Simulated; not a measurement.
AlN (rock salt), relaxed and computed with several functionals (plane waves, PAW).

```csv
functional,a (Å),gap (eV),ΔH_f (eV/atom),B₀ by P(V) fit (GPa)
PBEsol,4.045,4.55,-1.36,262
PBE,4.070,4.44,-1.19,251
r²SCAN,4.037,5.52,-1.46,276
```

Not the usual ambient phase: AlN, rock salt. All cells were relaxed under the symmetry of their starts (and spin orders); stability against distortions was not tested throughout.

Potentials: the earlier of the program's two PAW sets. The files were generated under PBE; for other functionals the program regenerates the frozen cores, and for LDA and PBEsol the local potential too.

The program is a plane-wave DFT code.

Formation energies count from the lowest solids of the elements computed at the same level, not from gases.
